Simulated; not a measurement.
A run. Input:

Input:
```yaml
crystal:
  lattice:
    - [3.9350510365, 0.0, 0.0]
    - [0.0, 3.9350510365, 0.0]
    - [0.0, 0.0, 3.9350510365]
  atoms:
    - { symbol: Pb, position: [0.0, 0.0, 0.0] }
    - { symbol: Ti, position: [0.5, 0.5, 0.5] }
    - { symbol: O, position: [0.0, 0.5, 0.5] }
    - { symbol: O, position: [0.5, 0.5, 0.0] }
    - { symbol: O, position: [0.5, 0.0, 0.5] }
kpoints:
  mp_grid: { grid: [7, 7, 7] }
hamiltonian:
  xc: r2scan
  pseudopotentials: { kind: paw }
scf:
  occupations: { method: fixed }
checkpoint: { read: static.run }
output: { bader: true, populations: true }
```

Output (shortened):

```
Pseudopotential: Pb, paw, valence charge 14
Pseudopotential: Ti, paw, valence charge 12
Pseudopotential: O, paw, valence charge 6
Functional definition: r2SCAN
Crystal: 5 atoms, lattice volume = 60.933 Å³
Basis set: ecut = 500 eV, 1551 PW (Γ), exchange–correlation on 120×120×120 points (64 copies of the dense FFT grid, shifted against one another)
Bands: 27, of which v1, the nominal top of the filled ones, is band 22 counted from 1 (21 counted from 0)
Symmetry: 48 space group operations
Space group: Pm-3m (ITA 221), of the structure as read, at distance tolerance 3.9e-5 Å
k-points: 20 of 343
Stability of the state it starts from, as read at its close in the unpolarized treatment …
iter 1 solved again at ethr=1.37e-8 eV; its pass at ethr=3.10e-3 eV (dr2=6.04e-6 eV) is discarded
SCF iter   1: F=—  HF=-16135.762664 eV  |F-HF|=—  |Δ(HF+E_count)|=         —  Δρ=5.12e-7  dr2=1.47e-10  dr2_τ=1.00e-11  ethr=1.37e-8  ⟨swp⟩=3.2  Hψ=3640  notcnv=0  defer=52
preconditioner: auto → Resta (q_TF=auto, 2.584 Å⁻¹)
SCF iter   2: F=-16135.762664 eV  HF=-16135.762664 eV  |F-HF|=7.64e-11  |Δ(HF+E_count)|=   2.18e-9  Δρ=4.20e-7  dr2=9.82e-11  dr2_τ=1.95e-11  ethr=1.00e-12  ⟨swp⟩=10.4  Hψ=2472  notcnv=0
SCF 1 converged in 2 iterations: F = -16135.762664 eV  dr2 = 9.82e-11
SCF converged after 2 iterations
Free energy (F): -16135.762664 eV
Harris-Foulkes:  -16135.762664 eV  (|F-HF|=7.64e-11)
Internal energy: -16135.762664 eV  (E = F + TS)
E sigma→0 (E₀):  -16135.762664 eV
Fermi energy:    10.486316 eV
--- Per-component energies (eV) ---
  E_band       = -188.364995
  E_kinetic    = 1088.205292
  E_local      = -2547.878569  (includes V_loc(G=0)·N_el)
  E_nonlocal   = 494.294309
  E_hartree    = 978.856934
  E_xc         = -525.843366
  E_vxc        = -600.127093  (∫ρ·V_xc dr)
  E_paw        = -11962.093425  (= ΣΔE_a)
  E_vpaw       = -620.402497  (= ΣTr[D̂ρ^β])
  E_aug_tail   = 0.003202  (compensation charges beyond the density's cutoff)
  E_vtau       = 39.826486  (kinetic-family band-sum trace: ∫τ·v_τ [+ j·A + Jᵃ·Aᵃ] dr)
  E_ewald      = -3661.923264
  E_core_change = 0.616223  (= ΣΔE_core)
  E_smearing   =  0.000000  (= −TS)
  E_closure    = 0.000000  (closes the sum)
  Σ components = -16135.762664   (vs F -16135.762664, Δ=0.00e0)
  [band-id]    e_kinetic+e_local+e_nonlocal+2·e_hartree+e_vxc+e_vpaw+e_augmentation_tail+e_vtau = -188.365002   (vs E_band -188.364995, Δ=-6.60e-6)
--- Band table (eV; the first three rows and the last of 20) ---
  k-point 0: bands = ["-48.5492", "-23.7131", "-23.7131", "-23.7131", "-8.4249", "-7.3229", "-7.3229", "-5.4840", "-5.4840", "-5.4840", "-5.3988", "-5.3988", "4.7699", "6.6273", "6.6273", "6.6273", "9.0205", "9.0205", "9.0205", "9.5568", "9.5568", "9.5568", …
  k-point 1: bands = ["-48.5490", "-23.7265", "-23.7127", "-23.7127", "-8.3324", "-7.2959", "-7.2845", "-5.4925", "-5.4925", "-5.4834", "-5.4316", "-5.3919", "4.3372", "6.7104", "6.7104", "6.9072", "8.8318", "8.8318", "8.9771", "9.2479", "9.4908", "9.4908", …
  k-point 2: bands = ["-48.5485", "-23.7563", "-23.7116", "-23.7116", "-8.1194", "-7.2315", "-7.1946", "-5.5114", "-5.5114", "-5.5089", "-5.4819", "-5.3770", "3.7276", "6.5552", "6.9394", "6.9394", "8.3313", "8.3313", "8.8830", "9.5044", "9.5044", "9.5852", …
  k-point 19: bands = ["-48.5458", "-23.7743", "-23.7742", "-23.7742", "-7.1683", "-7.1132", "-7.1132", "-5.4505", "-5.4505", "-5.2225", "-5.2110", "-5.2110", "4.1193", "5.2230", "5.2230", "5.6908", "6.0919", "6.0919", "6.3000", "10.0991", "10.0991", …
--- Löwdin populations: 5 sites ---
  site symbol       q [e]
     0     Pb     12.9625
     1     Ti     10.6064
     2      O      6.7553
     3      O      6.7553
     4      O      6.7553
  spilling = 0.003752 (of n_electrons = 44.000000)
--- Bader charges: 5 sites ---
  site symbol  charge [e]  shift [e]
     0     Pb      1.4511     0.0000
     1     Ti      2.3465     0.0033
     2      O     -1.2659     0.0011
     3      O     -1.2659     0.0011
     4      O     -1.2659     0.0011
  shift: an alarm, by how much a part of what the PAW files miss would move the charge. Where it is large, compare
  with a run on PAW files of another source; a small one proves nothing
  estimated error of the sums over rays = 4.7e-4 e
```

Cost: very roughly 40 core-seconds on shared cores.

This is a known high-temperature phase of the composition, computed here at zero pressure and temperature. Symmetry was held in the r²SCAN relaxation. At this level the phase is dynamically unstable (imaginary phonons). No spin polarisation was allowed. Scalar-relativistic: spin–orbit coupling is off unless named, which matters more the heavier the elements.

Potentials: the later of the program's two PAW sets.

The program is a plane-wave DFT code.
